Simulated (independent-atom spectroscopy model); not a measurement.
**Simulated characterisation of SrB₆**

Density 3.442 g/cm³ (from a cell in the Crystallography Open Database); formula mass 152 g/mol; mass fractions Sr 57.5 %, B 42.5 %.

**Electron mean free paths.** Calculated: TPP-2M for λ, Dirac partial waves of free atoms for elastic scattering, and the effective attenuation length L = λ(1 − 0.738 ω), ω being the single-scattering albedo. The TPP-2M gap parameter is set to 0, which shortens the paths if the solid is an insulator. Both formulas are extrapolated above 2 keV.

TPP-2M valence count per formula unit: 20; free-electron plasmon energy 19.4 eV.

```tsv
energy (eV)	inelastic λ (nm)	elastic (nm)	transport (nm)	albedo	attenuation length (nm)
100	0.519	0.240	0.858	0.377	0.375
200	0.716	0.387	1.78	0.287	0.565
283	0.883	0.493	2.60	0.254	0.717
700	1.66	0.943	7.66	0.178	1.44
1000	2.17	1.23	12.3	0.150	1.93
1800	3.45	1.93	28.0	0.110	3.17
3000	5.22	2.86	59.3	0.081	4.91
10000	14.3	7.40	387	0.036	14.0
```

**Photon attenuation.** Computed as the mass-weighted sum of elemental attenuation coefficients from the Elam tables.

```csv
hν (keV),μ/ρ (cm²/g),half-value layer (mm),photo (%),coherent (%),incoherent (%)
17.48,51.94,0.0388,98.6,1.2,0.2
20,36.83,0.0547,98.3,1.4,0.3
44.3,4.331,0.465,93.3,3.6,3.1
93,0.6368,3.16,73.2,6.9,19.9
140.5,0.2749,7.33,49.7,7.6,42.6
150,0.2465,8.17,45.6,7.5,46.8
356,0.1010,19.9,9.1,3.6,87.4
451,0.08767,23.0,5.5,2.6,91.9
511,0.08187,24.6,4.3,2.2,93.6
661.7,0.07152,28.2,2.6,1.5,95.9
```

**Photoelectron survey.** Simulated survey. Each area is atoms × Dirac-Hartree-Slater cross section × dipole angular factor (unpolarised light) × TPP-2M mean free path, with flat transmission and tabulated elemental binding energies, so there are no chemical shifts. The TPP-2M gap parameter is set to 0, which shortens the paths if the solid is an insulator. At this photon energy non-dipole terms are ignored and TPP-2M is extrapolated. Listed are full shells bound by more than 14 eV, with kinetic energy above 150 eV and area above 1 % of the strongest (a doublet is listed only if both partners pass the cuts on binding and kinetic energy, and then whole if its stronger partner passes 1 %); Auger lines and the 2s levels of N, O and F are left out, and shallow levels are bands in real solids.

Conditions: photon energy 9251.7 eV, 54.7° between source and analyser.

| binding energy (eV) | assignment | relative intensity |
| --- | --- | --- |
| 20.1 | Sr 4p3/2 | 1.9 |
| 21.6 | Sr 4p1/2 | 1.1 |
| 38.9 | Sr 4s | 3.1 |
| 134.2 | Sr 3d5/2 | 1.5 |
| 136.0 | Sr 3d3/2 | 1.1 |
| 188.0 | B 1s | 4.2 |
| 270.0 | Sr 3p3/2 | 15.7 |
| 280.3 | Sr 3p1/2 | 8.8 |
| 358.7 | Sr 3s | 20.5 |
| 1940.0 | Sr 2p3/2 | 89.3 |
| 2007.0 | Sr 2p1/2 | 50.0 |
| 2216.0 | Sr 2s | 100.0 |

**X-ray optical constants.** With n = 1 − δ + iβ, δ and β are computed by summing Henke factors over the formula unit; they are rough near edges. The attenuation length counts photoabsorption alone, and no critical angle is given where β exceeds 0.3 δ.

```
hν (eV)          δ          β  attenuation length (μm)  critical angle (°)
  91.84  2.937e-02  3.586e-03                    0.300                13.9
  183.3  7.676e-04  3.344e-03                    0.161                   –
    928  6.794e-04  1.108e-04                    0.960                2.11
 2984.3  7.043e-05  1.048e-05                     3.15               0.680
   5280  2.295e-05  1.302e-06                     14.4               0.388
 5414.7  2.181e-05  1.186e-06                     15.4               0.378
 9251.7  7.386e-06  1.604e-07                     66.5               0.220
   9370  7.199e-06  1.529e-07                     68.8               0.217
  10400  5.826e-06  1.033e-07                     91.8               0.196
12398.4  4.074e-06  5.324e-08                      149               0.164
22162.9  1.296e-06  4.306e-08                      103              0.0922
```

The total electron density is 0.924 per Å³.
